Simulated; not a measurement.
MgF2 (rutile), relaxed and computed with several functionals (plane waves, PAW).

| functional | a (Å) | c (Å) | V (Å³/atom) | gap (eV) | B₀ by P(V) fit (GPa) |
|---|---|---|---|---|---|
| PBEsol | 4.640 | 3.063 | 10.99 | 6.89 | 97.0 |
| HSE06 | 4.642 | 3.056 | 10.98 | 9.39 | 99.2 |
| LDA | [?] | [?] | [?] | [?] | [?] |

What belongs in the gaps?


- LDA, a (Å): 4.557
- LDA, c (Å): 3.014
- LDA, V (Å³/atom): 10.43
- LDA, gap (eV): 7.08
- LDA, B₀ by P(V) fit (GPa): 111

All cells were relaxed under the symmetry of their starts (and spin orders); stability against distortions was not tested throughout.

Potentials: the earlier of the program's two PAW sets. The files were generated under PBE; for other functionals the program regenerates the frozen cores, and for LDA and PBEsol the local potential too.

The program is a plane-wave DFT code.
